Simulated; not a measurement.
BaCrF₆, relaxation

input.yaml:

```yaml
crystal:
  lattice:
    - [3.81386, 2.0589, 2.287945]
    - [-3.730953, 1.90141, 2.300297]
    - [-0.094937, -4.125272, 2.440805]
  atoms:
    - { symbol: Ba, position: [0.508771, 0.49801, 0.491319] }
    - { symbol: F, position: [0.251702, 0.883339, 0.250687] }
    - { symbol: F, position: [0.258465, 0.248632, 0.894881] }
    - { symbol: F, position: [0.897921, 0.262332, 0.241283] }
    - { symbol: F, position: [0.731086, 0.115471, 0.747437] }
    - { symbol: F, position: [0.09862, 0.747591, 0.729652] }
    - { symbol: F, position: [0.72146, 0.766326, 0.099507] }
    - { symbol: Cr, position: [0.980613, 0.008568, 0.979863] }
kpoints:
  mp_grid: { grid: [4, 4, 4], shift: [0.5, 0.0, 0.0] }
magnetization:
  spin_polarized: true
scf:
  occupations: { method: fermi_dirac }
  lower_state_search: "off"
hamiltonian:
  pseudopotentials: { kind: paw }
  xc: pbe
basis:
  ecutwfc: 420
  fft_grid_basis: typed
relax:
  max_steps: 60
  f_tol: 0.03
output:
  forces: true
  stress: true
  eigenvalues: true
  bader: false
  populations: true
  elf: true
  write_potential: true
  volumetric_format: npy
  dos:
    e_range: [-12, 8]
    de: 0.05
    projected: { site_lists: { Ba: [Ba], Cr: [Cr], F: [F] } }
checkpoint:
  read: saved_state
```

Run with:

```bash
dft run input.yaml --threads 2 --pin off --max-ram 4096MiB --backend cpu --events-out ev --progress --plain --runs-dir out
```

Origin of the cell: a strained cell with displaced atoms, so it need not be a known compound.

The smearing width isn't typed, so it takes its default of 0.1 eV.

The saved state is a converged single point of the same cell, with its larger moments on Cr8 up.

Steps:

```csv
step,ΔF (meV/atom),max force component (eV/Å),SCF iterations,step was
1,0.0,3.001,9,accepted
2,-92.4,1.610,8,accepted
3,-117.7,1.015,8,accepted
4,-124.8,0.084,8,accepted
5,-125.7,0.132,11,accepted
6,-129.6,0.098,10,accepted
7,-124.4,0.287,8,rejected
8,-130.3,0.006,11,accepted
```

Step 1, with forces in eV/Å:

```xyz
8
Lattice="3.814 2.059 2.288 -3.731 1.901 2.300 -0.095 -4.125 2.441" Properties=species:S:1:pos:R:3:forces:R:3 pbc="T T T" step=1
Ba    0.036   -0.032    3.509   -0.364   -0.008   -0.333
F    -2.360    1.164    3.220   -0.945    0.342    0.244
F    -0.027   -2.687    3.348   -0.139    2.235    2.250
F     2.423    1.352    3.247   -0.222   -0.048    1.270
F     2.286   -1.359    3.763   -1.089    1.084   -1.738
F    -2.482   -1.385    3.726   -0.700   -0.579   -0.897
F    -0.117    2.532    3.656    0.457   -1.687   -2.119
Cr    3.615   -2.007    4.655    3.001   -1.339    1.323
```

Step 2, with forces in eV/Å:

```xyz
8
Lattice="3.814 2.059 2.288 -3.731 1.901 2.300 -0.095 -4.125 2.441" Properties=species:S:1:pos:R:3:forces:R:3 pbc="T T T" step=2
Ba   -0.070   -0.040    3.339    0.042   -0.068    0.629
F    -2.433    1.175    3.371   -0.561    0.355   -0.205
F    -0.049   -2.684    3.470   -0.053    1.298    1.038
F     2.473    1.347    3.341   -0.083    0.038    0.304
F     2.364   -1.323    3.700   -0.529    0.486   -0.694
F    -2.541   -1.436    3.630   -0.583   -0.424    0.070
F    -0.018    2.552    3.569    0.158   -0.690   -0.863
Cr    3.648   -2.013    4.702    1.610   -0.995   -0.280
```

Step 3, with forces in eV/Å:

```xyz
8
Lattice="3.814 2.059 2.288 -3.731 1.901 2.300 -0.095 -4.125 2.441" Properties=species:S:1:pos:R:3:forces:R:3 pbc="T T T" step=3
Ba   -0.112   -0.057    3.515    0.080   -0.020   -0.296
F    -2.503    1.209    3.422   -0.118    0.099   -0.434
F    -0.083   -2.677    3.523   -0.047    0.339   -0.069
F     2.513    1.358    3.366    0.011    0.079   -0.286
F     2.409   -1.296    3.603   -0.293    0.103   -0.097
F    -2.578   -1.486    3.565   -0.102    0.016    0.245
F     0.057    2.551    3.456   -0.121   -0.180   -0.076
Cr    3.670   -2.024    4.673    0.589   -0.436    1.015
```

Step 4, with forces in eV/Å:

```xyz
8
Lattice="3.814 2.059 2.288 -3.731 1.901 2.300 -0.095 -4.125 2.441" Properties=species:S:1:pos:R:3:forces:R:3 pbc="T T T" step=4
Ba   -0.054   -0.053    3.488    0.020   -0.008    0.002
F    -2.474    1.198    3.353   -0.002   -0.015    0.049
F    -0.101   -2.652    3.522   -0.027   -0.009    0.014
F     2.502    1.347    3.349    0.008   -0.010    0.049
F     2.386   -1.306    3.633   -0.027    0.022   -0.084
F    -2.591   -1.461    3.624   -0.009    0.016   -0.032
F     0.026    2.546    3.451   -0.013   -0.032   -0.011
Cr    3.680   -2.040    4.703    0.049    0.036    0.013
```

Step 5, with forces in eV/Å:

```xyz
8
Lattice="3.814 2.059 2.288 -3.731 1.901 2.300 -0.095 -4.125 2.441" Properties=species:S:1:pos:R:3:forces:R:3 pbc="T T T" step=5
Ba   -0.029   -0.054    3.488   -0.023   -0.013   -0.001
F    -2.440    1.276    3.362    0.030    0.014    0.000
F    -0.209   -2.653    3.521   -0.011    0.021    0.000
F     2.546    1.282    3.358    0.036    0.002   -0.024
F     2.352   -1.389    3.602    0.036   -0.031    0.064
F    -2.635   -1.387    3.625    0.002    0.012   -0.013
F     0.105    2.539    3.464    0.061    0.012   -0.025
Cr    3.684   -2.038    4.703   -0.132   -0.017    0.000
```

Step 6, with forces in eV/Å:

```xyz
8
Lattice="3.814 2.059 2.288 -3.731 1.901 2.300 -0.095 -4.125 2.441" Properties=species:S:1:pos:R:3:forces:R:3 pbc="T T T" step=6
Ba   -0.058   -0.056    3.485    0.023    0.021    0.023
F    -2.370    1.431    3.366   -0.012    0.024   -0.005
F    -0.378   -2.661    3.521   -0.030   -0.065   -0.010
F     2.649    1.140    3.354    0.007   -0.036    0.004
F     2.284   -1.538    3.623   -0.045   -0.019   -0.051
F    -2.737   -1.254    3.618   -0.021    0.029    0.026
F     0.304    2.556    3.450   -0.019    0.040    0.049
Cr    3.680   -2.040    4.704    0.098    0.007   -0.036
```

Step 8, with forces in eV/Å:

```xyz
8
Lattice="3.814 2.059 2.288 -3.731 1.901 2.300 -0.095 -4.125 2.441" Properties=species:S:1:pos:R:3:forces:R:3 pbc="T T T" step=8
Ba   -0.045   -0.055    3.489    0.002    0.000    0.000
F    -2.357    1.478    3.368    0.003    0.004    0.003
F    -0.440   -2.675    3.524   -0.006    0.003    0.005
F     2.679    1.098    3.348    0.004   -0.006    0.005
F     2.269   -1.587    3.610   -0.003   -0.004   -0.004
F    -2.767   -1.208    3.628   -0.005    0.006   -0.004
F     0.353    2.565    3.453    0.004   -0.004   -0.005
Cr    3.681   -2.039    4.703    0.000    0.002   -0.001
```

```
Free energy lowered by                                  : 130.3 meV/atom
Final pressure                                          : 3.93 GPa
Relaxation steps listed                                 : 8
Site moments at the end (small spheres, which read low) : Cr8 +1.6 μB
Total moment                                            : 2.00 μB
```

Caveats: the SCF threshold is looser than advised for a stress; the k mesh is coarse if the cell is a metal; the magnetic state was chosen at the start cell and may not be the lowest after relaxing.

Time: 3.2 min on 2 threads of Arm Neoverse V1, with other jobs on the host, peak memory 0.52 GiB, from a saved density.
